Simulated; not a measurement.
Sb$_{2}$Te$_{3}$:
```
Sb2Te3
1.0
    2.15324     1.24317    10.61187
   -2.15324     1.24317    10.61187
    0.00000    -2.48635    10.61187
Sb Te
2 3
Direct
  0.60424   0.60424   0.60424
  0.39576   0.39576   0.39576
  0.78225   0.78225   0.78225
  0.21775   0.21775   0.21775
  0.00000   0.00000   0.00000
```

Relaxed with r²SCAN. Special points in fractions of this cell's reciprocal vectors: Γ (0.000, 0.000, 0.000); T (0.500, 0.500, 0.500); H2 (0.824, 0.176, 0.500); H0 (0.500, -0.176, 0.176); L (0.500, 0.000, 0.000); S0 (0.338, -0.338, 0.000); S2 (0.662, 0.000, 0.338); F (0.500, 0.000, 0.500).

Question: List the band energies nearest the valence-band maximum at these points for plane-wave PAW r²SCAN.

Answer: In eV from the valence-band maximum; about four levels below and three above (degenerate sets whole), none deeper than 8.9 eV; points with the same levels are listed once.

```json
[
 {"k": "Γ", "below": "-1.89 -1.89 -1.16 -1.16 0.00", "above": "0.47 0.67 0.67"},
 {"k": "T", "below": "-1.25 -1.25 -0.97 -0.55", "above": "0.75 0.86 0.86"},
 {"k": "H2", "below": "-3.07 -2.00 -1.05 -0.79", "above": "1.31 1.66 2.38"},
 {"k": "L", "below": "-3.03 -2.13 -1.31 -0.70", "above": "0.73 1.28 2.42"},
 {"k": "S0", "below": "-3.26 -3.26 -1.98 -1.11 -0.78", "above": "1.27 1.97 2.13"},
 {"k": "F", "below": "-2.20 -1.79 -1.55 -1.17", "above": "1.04 1.35 1.76"}
]
```

Space group R-3m. The r²SCAN relaxation kept the symmetry of its start. A crystal of weakly bound layers computed without a dispersion correction: the cell and the soft elastic constants depend strongly on that. Spin–orbit coupling is left out wherever it is not named.

Potentials: the later of the program's two PAW sets.
